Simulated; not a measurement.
Given:

MnV (CsCl type, Pm-3m), a = 2.854 Å, b = 2.854 Å, c = 2.854 Å, α = 90.00°, β = 90.00°, γ = 90.00°.

This is the r²SCAN-relaxed structure.

### Question
All from r²SCAN in a plane-wave PAW code, unless another level is named. Give the density of states at the Fermi level.

### Answer
0.23 states/eV per atom (mean over ±0.08 eV).

### Question
What about the formation energy from the elements (no fitted shifts)?

### Answer
-0.15 eV/atom.

The workflow started from a Materials Project entry (that database holds measured and hypothetical structures alike); the Crystallography Open Database files this formula in space group No. 221, but the cells were not matched. Whether it is the stable phase at ambient conditions was not checked. The r²SCAN relaxation kept the symmetry of its start; its stability against distortions is not shown here. No spin polarisation was allowed. The references are the lowest solids computed at this level, not always the standard phases. The manganese reference at this level is an antiferromagnetic Cmcm phase, not α-Mn (plain r²SCAN puts it about 0.13 eV/atom below the α-Mn state found).

Potentials: the later of the program's two PAW sets.
